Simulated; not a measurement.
**Question.** Monolayer Hf2F2N (M2XT2 MXene (fcc sites)-type, P-3m1 in the vacuum cell, 5 atoms) is relaxed with DFT-PBE with PAW potentials. What in-plane lattice and thickness result?

**Answer.** a = 3.266 Å; 4.97 Å between the outermost nuclei.

Electronic character: metallic. Work function: 3.23 eV. Gap with spin–orbit coupling: none. Highest zone-centre frequency: 617 cm^-1. Dynamical stability at Γ: no clearly imaginary mode.

The layer was typed in or built on a layer type; whether it exists free-standing was not checked. The cell was relaxed with PBE under the symmetry of its start. The workflow began spin-polarised and lost its moments. As this level gives no gap, phonon frequencies hold no LO–TO term and depend on the k-mesh and smearing (Fermi–Dirac, 0.1 eV here). Spin–orbit coupling is left out wherever it is not named.

Potentials: the later of the program's two PAW sets.
